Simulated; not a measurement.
LiCl (rock salt, Fm-3m), a = b = c = 4.9642 Å, α = β = γ = 90.00°; the cell used has 2 atoms.

Relaxed with LDA.

Question: Give the optical modes at the zone centre with their infrared and Raman activity from DFPT, LDA in a plane-wave PAW code.

Answer: Transverse frequencies, without the LO–TO term; a row sums one degenerate level.

```json
[
 {"ω (cm⁻¹)": "228", "degeneracy": "3", "IR ((D/Å)²/amu)": "16.17", "Raman (Å⁴/amu)": "0", "activity": "IR", "symmetry": "T1u"}
]
```

Question: How high does the top mode go among those that the LO–TO term moves?

Answer: 412 cm⁻¹ for q along x.

The cell was relaxed with LDA under the symmetry of its start.

Potentials: the earlier of the program's two PAW sets. The files were generated under PBE; for other functionals the program regenerates the frozen cores, and for LDA and PBEsol the local potential too.
